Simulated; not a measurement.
The relaxed structure here is a generated cell of GaP: the first start was made by placing the elements on the sites of a structure type, and the end was not matched to a known phase here, so it may be hypothetical. Known forms of GaP include space group No. 216.

One stationary structure of GaP. The numbers are results of PBEsol (plane waves to 420 eV, PAW, scalar-relativistic), not measurements.

```
CELL_PARAMETERS angstrom
     -1.79849     1.79949     2.54421
      1.79849    -1.79949     2.54421
      1.79849     1.79949    -2.54421
ATOMIC_POSITIONS crystal
  Ga 0.50000 0.50000 0.00000
  P  0.00000 0.00000 0.00000
```

Q: Find the space group and the Wyckoff positions (tolerance 0.01 Å).

A: Space group Fm-3m (No. 225); a = b = c = 5.088 Å, α = β = γ = 90.00°

| atom | site | symmetry | x | y | z |
|---|---|---|---|---|---|
| Ga | 4b | m-3m | 0.5000 | 0.5000 | 0.5000 |
| P | 4a | m-3m | 0.0000 | 0.0000 | 0.0000 |

This is the rock salt type.

Q: Give the shortest distances between elements (the closest pairs, up to four, under 3.6 Å).

A: Ga–P 2.54 Å; Ga–Ga 3.60 Å; P–P 3.60 Å.

```json
{
 "volume_per_atom": "16.47 Å³",
 "band_gap": "no gap (metallic)",
 "Density of states at the Fermi level": "about 0.53 states/eV/atom (0.05 eV Fermi–Dirac broadening, 18×18×18 k-mesh)"
}
```

No spin polarisation in the result.

The run could not lose the symmetry of its start; a randomly shaken copy of 4 atoms returns to this structure.
